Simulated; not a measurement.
BaPtSb-type ThPtSi

Computed with an electronic-structure code (plane waves, PAW, 420 eV cutoff): PBEsol, scalar-relativistic, no spin polarisation, Γ-centred 8×8×8 mesh, 0.05 eV Gaussian smearing. The datasets are the program's generated set soft_2.

```
Th Pt Si
1.0
     4.26288    0.00000    0.00000
    -2.13144    3.69176    0.00000
     0.00000    0.00000    3.93197
Th Pt Si
1 1 1
Direct
  0.00000 0.00000 0.00000
  0.66667 0.33333 0.50000
  0.33333 0.66667 0.50000
```

The cell came from substitution into a structure type; whether the compound takes it is for experiment to say.

The cell above was scaled in volume, and shape and atoms were relaxed at each volume within its symmetry. Energies are counted from the cell above.

The cell is relaxed to zero pressure at this level.

| V (Å³/atom) | ΔE (meV/atom) | P from the stress (GPa) |
| --- | --- | --- |
| 19.801 | 13.63 | 5.27 |
| 20.214 | 3.34 | 2.73 |
| 20.627 | 0.00 | -0.04 |
| 21.039 | 3.49 | -2.52 |
| 21.452 | 12.81 | -4.88 |

Q: Do the energies and the pressures agree? Compare −ΔE/ΔV between neighbouring points (1 meV/Å³ = 0.1602 GPa) with the mean of their pressures.

A: 
```tsv
interval (Å³/atom)	−ΔE/ΔV (GPa)	mean P (GPa)
19.80 to 20.21	4.0	4.0
20.21 to 20.63	1.3	1.3
20.63 to 21.04	-1.4	-1.3
21.04 to 21.45	-3.6	-3.7
```
They differ by 0.08 GPa at most.

Q: What do the two routes give for V0, B0 and B0′?

A: A third-order Birch–Murnaghan fit of the energies: V0 = 20.62 Å³/atom, B0 = 128 GPa, B0′ = 3.2. A polynomial of P in ln V, with B = −dP/d ln V at P = 0: V0 = 20.63 Å³/atom, B0 = 133 GPa, B0′ = 0.9. The two B0′ disagree, so these points don't fix it: the range is narrow, and mesh and smearing noise enter a third derivative strongly.

B0·V0 = 127.6 GPa × 20.62 Å³ = 16.42 eV/atom sets the scale: near the minimum ΔE ≈ ½ B0 V0 x², with x = V/V0 − 1, and a pressure of 1.3 GPa squeezes the volume by about 1 %. At the ends of the curve: x = −4.0 % predicts 12.8 meV/atom and the run gives 13.6; x = +4.1 % predicts 13.5 meV/atom and the run gives 12.8. Compression costs more and expansion less than the parabola says, since the crystal stiffens as it shrinks; B0′ measures that.

Spin–orbit coupling, which matters for such heavy elements, is left out. The run is a metal.

Wall times with 3 atoms in the input, where recorded: PBEsol fixed-volume relaxation (4 runs), 16 to 19 s each; PBEsol single point, 21 s. They ran on 4 threads of Arm Neoverse N1. Launch command: `dft run input.yaml --threads 4 --pin off --max-ram 4096MiB --backend cpu --events-out ev --progress --plain --runs-dir out`. This isn't a like-for-like benchmark. The hosts were shared, so the times are rough. The program was a development build.
